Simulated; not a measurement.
Relaxed TaS₂ (CdI2 type):

```
TaS2
1.0
    3.32882     0.00000     0.00000
   -1.66441     2.88285     0.00000
    0.00000     0.00000     5.78549
Ta S
1 2
Cartesian
  0.00000   0.00000   0.00000
  0.00000   1.92190   1.54475
  1.66441   0.96095   4.24074
```

Scan: atom 3 (S, nearest neighbour Ta at 2.466 Å; its periodic images, 3.3 Å or more away, move with it) is displaced along Cartesian z, direction (0.000, 0.000, 1.000) in Cartesian axes, by s. The other atoms stay.

The numbers are results of PBE-D3(BJ) (plane waves to 420 eV, PAW, scalar-relativistic), not measurements. k mesh 13×13×7 (Γ-centred), Fermi-Dirac smearing 0.05 eV. Energies are smeared free energies. With partly filled bands, energies and forces of such displacements shift with the k mesh and the smearing. Spin-orbit coupling is left out, though Ta is heavy. TaS2 is run without spin polarisation. TaS2 was relaxed with its symmetry unable to fall. ΔE is measured from the undisplaced structure. The last digit holds for this mesh only.

```
s (Å)   ΔE (meV/cell)
------  -------------
-0.490         1288.1
-0.392          884.1
-0.294          530.7
-0.196          250.0
-0.098           65.7
0.000             0.0
0.098            72.4
0.196           298.9
0.294           692.3
0.392          1259.3
0.490          1995.0
```

What force constant k = d²E/ds² at s = 0 does the table give?

14 eV/Å². It is the second difference of the nearest points, corrected with the next pair.

With k = 14.41 eV/Å² from the forces, is the well harmonic out to s = 0.490 Å?

½ks² = 1729 meV/cell against the computed 1995 meV/cell, so the well is stiffer than harmonic there.

(For displaced atoms, the force is minus the slope of the energy, and its curvature is a force constant, which sets phonon frequencies.)
